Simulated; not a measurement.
Input:

Input:
```yaml
crystal:
  lattice:
    - [3.335, -2.24, 0.0]
    - [3.335, 2.24, 0.0]
    - [0.0, 0.0, 8.72]
  atoms:
    - { symbol: Br, position: [0.635, 0.365, 0.39] }
    - { symbol: Br, position: [0.865, 0.135, 0.89] }
    - { symbol: Br, position: [0.135, 0.865, 0.11] }
    - { symbol: Br, position: [0.365, 0.635, 0.61] }
kpoints:
  mp_grid: { grid: [7, 7, 3] }
basis: { xc_grid: 2 }
hamiltonian:
  xc: lda
  pseudopotentials: { paw: { folder: ./paw }, kind: paw }
scf:
  occupations: { method: gaussian, width: 0.05 }
relax:
  f_tol: 0.02
  max_steps: 150
  cell: {}
output: { eigenvalues: true }
```

Output (shortened):

```
Pseudopotential: Br, paw, valence charge 7
Functional definition: SPW92
Crystal: 4 atoms, lattice volume = 130.284 Å³
Basis set: ecut = 420 eV, 2565 PW (Γ), exchange–correlation on 54×54×120 points (8 copies of the dense FFT grid, shifted against one another)
Bands: 18, of which v1, the nominal top of the filled ones, is band 14 counted from 1 (13 counted from 0)
Symmetry: 8 space group operations
Space group: Cmce (ITA 64), of the structure as read, at distance tolerance 5.1e-5 Å
k-points: 32 of 147
SCF 1 converged in 7 iterations: F = -10775.027715 eV  dr2 = 5.30e-9
relax step   1: F+E_penalty+E_count = -10775.02771458 eV  Δ(F+E_penalty+E_count) = +0.000e0 eV  max|allowed force component| = 9.299e-1 eV/Å  Δτ_max = 0.0000 Å  P = -0.428 GPa  Ω = 130.284 Å³  (7 SCF iters, dr2 threshold 1.00e-7 eV, accepted)
Crystal: 4 atoms, lattice volume = 117.426 Å³
Basis set: ecut = 420 eV, 2291 PW (Γ), exchange–correlation on 54×54×120 points (8 copies of the dense FFT grid, shifted against one another)
SCF 2 converged in 6 iterations: F = -10775.299158 eV  dr2 = 7.13e-9
relax step   2: F+E_penalty+E_count = -10775.29915790 eV  Δ(F+E_penalty+E_count) = -2.714e-1 eV  max|allowed force component| = 3.643e-1 eV/Å  Δτ_max = 0.0884 Å  P = +0.002 GPa  Ω = 117.426 Å³  energy of the carried Pulay correction = +1.582e-3 eV  (6 SCF …
Crystal: 4 atoms, lattice volume = 109.301 Å³
Basis set: ecut = 420 eV, 2159 PW (Γ), exchange–correlation on 54×54×120 points (8 copies of the dense FFT grid, shifted against one another)
SCF 3 converged in 6 iterations: F = -10775.388335 eV  dr2 = 7.70e-10
relax step   3: F+E_penalty+E_count = -10775.38833510 eV  Δ(F+E_penalty+E_count) = -8.918e-2 eV  max|allowed force component| = 2.045e-1 eV/Å  Δτ_max = 0.0676 Å  P = +0.810 GPa  Ω = 109.301 Å³  energy of the carried Pulay correction = +2.670e-3 eV  (6 SCF …
Crystal: 4 atoms, lattice volume = 113.763 Å³
Basis set: ecut = 420 eV, 2237 PW (Γ), exchange–correlation on 54×54×120 points (8 copies of the dense FFT grid, shifted against one another)
SCF 4 converged in 6 iterations: F = -10775.168983 eV  dr2 = 7.15e-9
relax step   4: F+E_penalty+E_count = -10775.16898278 eV  Δ(F+E_penalty+E_count) = +2.194e-1 eV  max|allowed force component| = 6.562e-1 eV/Å  Δτ_max = 0.1572 Å  P = -3.409 GPa  Ω = 113.763 Å³  energy of the carried Pulay correction = +2.063e-3 eV  (6 SCF …
Crystal: 4 atoms, lattice volume = 108.550 Å³
Basis set: ecut = 420 eV, 2143 PW (Γ), exchange–correlation on 54×54×120 points (8 copies of the dense FFT grid, shifted against one another)
the search or the solves at the SCF's close seem to have found levels that the self-consistency loop had missed (the run counts 1) …
SCF 5 converged in 8 iterations: F = -10775.412241 eV  dr2 = 2.16e-12
relax step   5: F+E_penalty+E_count = -10775.41224135 eV  Δ(F+E_penalty+E_count) = -2.391e-2 eV  max|allowed force component| = 4.101e-2 eV/Å  Δτ_max = 0.0552 Å  P = +0.012 GPa  Ω = 108.550 Å³  energy of the carried Pulay correction = +2.774e-3 eV  (8 SCF iters, accepted)
Crystal: 4 atoms, lattice volume = 109.136 Å³
Basis set: ecut = 420 eV, 2137 PW (Γ), exchange–correlation on 54×54×120 points (8 copies of the dense FFT grid, shifted against one another)
SCF 6 converged in 6 iterations: F = -10775.414518 eV  dr2 = 3.54e-10
relax step   6: F+E_penalty+E_count = -10775.41451805 eV  Δ(F+E_penalty+E_count) = -2.277e-3 eV  max|allowed force component| = 2.240e-2 eV/Å  Δτ_max = 0.0213 Å  P = -0.043 GPa  Ω = 109.136 Å³  energy of the carried Pulay correction = +2.693e-3 eV  (6 SCF …
Crystal: 4 atoms, lattice volume = 110.763 Å³
Basis set: ecut = 420 eV, 2185 PW (Γ), exchange–correlation on 54×54×120 points (8 copies of the dense FFT grid, shifted against one another)
SCF 7 converged in 6 iterations: F = -10775.414915 eV  dr2 = 1.30e-10
relax step   7: F+E_penalty+E_count = -10775.41491529 eV  Δ(F+E_penalty+E_count) = -3.972e-4 eV  max|allowed force component| = 5.528e-3 eV/Å  Δτ_max = 0.0069 Å  P = -0.128 GPa  Ω = 110.763 Å³  energy of the carried Pulay correction = +2.469e-3 eV  (6 SCF …
Crystal: 4 atoms, lattice volume = 109.775 Å³
Basis set: ecut = 420 eV, 2157 PW (Γ), exchange–correlation on 54×54×120 points (8 copies of the dense FFT grid, shifted against one another)
SCF 8 converged in 6 iterations: F = -10775.415436 eV  dr2 = 1.40e-11
relax step   8: F+E_penalty+E_count = -10775.41543620 eV  Δ(F+E_penalty+E_count) = -5.209e-4 eV  max|allowed force component| = 7.144e-3 eV/Å  Δτ_max = 0.0004 Å  P = +0.061 GPa  Ω = 109.775 Å³  energy of the carried Pulay correction = +2.604e-3 eV  (6 SCF …
Crystal: 4 atoms, lattice volume = 109.901 Å³
Basis set: ecut = 420 eV, 2165 PW (Γ), exchange–correlation on 54×54×120 points (8 copies of the dense FFT grid, shifted against one another)
SCF 9 converged in 6 iterations: F = -10775.415464 eV  dr2 = 1.87e-13
relax step   9: F+E_penalty+E_count = -10775.41546412 eV  Δ(F+E_penalty+E_count) = -2.792e-5 eV  max|allowed force component| = 1.622e-4 eV/Å  Δτ_max = 0.0008 Å  P = +0.001 GPa  Ω = 109.901 Å³  energy of the carried Pulay correction = +2.587e-3 eV  (6 SCF …
Crystal: 4 atoms, lattice volume = 109.901 Å³
SCF 10 converged in 8 iterations: F = -10775.413458 eV  dr2 = 2.32e-17
relax step  10: F+E_penalty+E_count = -10775.41345804 eV  Δ(F+E_penalty+E_count) = +2.006e-3 eV  max|allowed force component| = 3.025e-4 eV/Å  Δτ_max = 0.0000 Å  P = -0.005 GPa  Ω = 109.901 Å³  stress off target by 7.77e-3 GPa  SCF on the basis re-selected at …
SCF converged after 8 iterations
Stability not checked: this state was not tested for a lower state beside it, because too few of the mixer's solves of this state at the end of the SCF gave a …
Free energy (F): -10775.413458 eV
Harris-Foulkes:  -10775.413458 eV  (|F-HF|=5.46e-12)
Internal energy: -10775.413458 eV  (E = F + TS)
E sigma→0 (E₀):  -10775.413458 eV
Fermi energy:    4.181094 eV
--- Per-component energies (eV) ---
  E_band       = -66.844005
  E_kinetic    = 523.149587
  E_local      = -707.532896  (includes V_loc(G=0)·N_el)
  E_nonlocal   = 215.236706
  E_hartree    = 181.311884
  E_xc         = -775.158817
  E_vxc        = -433.626149  (∫ρ·V_xc dr)
  E_paw        = -8907.620542  (= ΣΔE_a)
  E_vpaw       = -26.695021  (= ΣTr[D̂ρ^β])
  E_aug_tail   = -0.000001  (compensation charges beyond the density's cutoff)
  E_ewald      = -1305.625426
  E_core_change = 0.826045  (= ΣΔE_core)
  E_smearing   =  0.000000  (= −TS)
  E_closure    =  0.000000  (closes the sum)
  Σ components = -10775.413458   (vs F -10775.413458, Δ=0.00e0)
--- Forces (eV/Å), atoms counted from 1 ---
  atom   1  Br     0.00000000    -0.00013561    -0.00030249
  atom   2  Br     0.00000000     0.00013561    -0.00030249
  atom   3  Br     0.00000000    -0.00013561     0.00030249
  atom   4  Br     0.00000000     0.00013561     0.00030249
  max |Σ_I F_I| component: 0.00e0 eV/Å
--- Stress (GPa, compression-positive) ---
       -0.007770       0.000000       0.000000
        0.000000      -0.006883       0.000000
        0.000000       0.000000      -0.000070
  P = ⅓ Tr σ = -0.0049 GPa (-0.049 kbar)
--- Band table (eV; the first three rows and the last of 32) ---
  k-point 0: bands = ["-12.8469", "-11.9205", "-10.7636", "-9.0736", "-1.9859", "-0.0540", "1.4641", "1.6063", "1.8126", "1.8973", "2.3149", "2.7419", "3.1173", "3.6419", "4.9199", "5.9096", "9.3391", "9.7460"]
  k-point 1: bands = ["-12.6954", "-12.2815", "-10.2348", "-9.4425", "-1.5622", "-0.6470", "1.5351", "1.5944", "1.9060", "2.1425", "2.3196", "2.6491", "3.2966", "3.5442", "4.8994", "5.4143", "9.7072", "10.2079"]
  k-point 2: bands = ["-12.7372", "-11.8789", "-10.6813", "-9.1720", "-1.9669", "-0.3685", "0.6423", "0.8830", "1.6575", "2.1050", "2.7055", "2.9848", "3.3079", "3.4188", "4.7685", "5.6886", "9.9226", "10.3346"]
  k-point 31: bands = ["-12.2704", "-11.9238", "-10.0052", "-9.4050", "-1.5276", "-1.0291", "-0.6914", "-0.1749", "0.7091", "1.4988", "1.8064", "1.8356", "2.5867", "2.7587", "5.0713", "5.4378", "10.7522", "11.6423"]
--- Relaxed structure (9 steps of the walk, 8 accepted, 1 SCFs on fresh bases) ---
  F+E_penalty+E_count = -10775.41345804 eV   max|allowed force component| = 3.025e-4 eV/Å   (the final SCF, on the basis selected at the relaxed cell)
  cell:  # Å, volume = 109.9008 Å³
    - [3.32757237386225, -1.964959455464332, 0.0]
    - [3.32757237386225, 1.964959455464332, 0.0]
    - [0.0, 0.0, 8.404069966102341]
  atoms:
    - { symbol: Br, position: [0.6627147374540227, 0.33728526254597735, 0.37911418429761895] }
    - { symbol: Br, position: [0.8372852625459773, 0.16271473745402265, 0.8791141842976189] }
    - { symbol: Br, position: [0.16271473745402265, 0.8372852625459773, 0.1208858157023812] }
    - { symbol: Br, position: [0.33728526254597735, 0.6627147374540227, 0.6208858157023813] }
```

Cost: about 40 core-seconds (a rough figure) on shared cores.

Symmetry was held in the LDA relaxation. The substance is a gas or liquid at ambient conditions; this is its low-temperature solid. A crystal of weakly bound units computed without a dispersion correction: the cell and the soft elastic constants depend strongly on that. Scalar-relativistic: spin–orbit coupling is off unless named, which matters more the heavier the elements.

Potentials: the earlier of the program's two PAW sets. The files were generated under PBE; for other functionals the program regenerates the frozen cores, and for LDA and PBEsol the local potential too.

The program is a plane-wave DFT code.
